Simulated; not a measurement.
Ru structure problem

Space group Im-3m (No. 229); a = b = c = 3.053 Å, α = β = γ = 90.00°

```json
[
 {"atom": "Ru", "site": "2a", "symmetry": "m-3m", "x": "0.0000", "y": "0.0000", "z": "0.0000"}
]
```

### Question
Which reflections appear in the electron diffraction pattern down [011]?

### Answer
one of each Friedel pair, out to 0.93 1/Å (kinematic intensities, thin crystal, no double diffraction; above 0.5 % of the strongest):

```json
[
 {"hkl": "0 1 -1", "g (1/Å)": "0.463", "d (Å)": "2.159", "I (%)": "100"},
 {"hkl": "200", "g (1/Å)": "0.655", "d (Å)": "1.527", "I (%)": "52"},
 {"hkl": "2 1 -1", "g (1/Å)": "0.802", "d (Å)": "1.246", "I (%)": "33"},
 {"hkl": "2 -1 1", "g (1/Å)": "0.802", "d (Å)": "1.246", "I (%)": "33"},
 {"hkl": "0 2 -2", "g (1/Å)": "0.926", "d (Å)": "1.079", "I (%)": "23"}
]
```

Relaxed structure: PBE, not spin-polarised, no dispersion term. These elements were put into this structure type; it need not be a real phase. By spglib and pymatgen, symprec 0.01 Å.
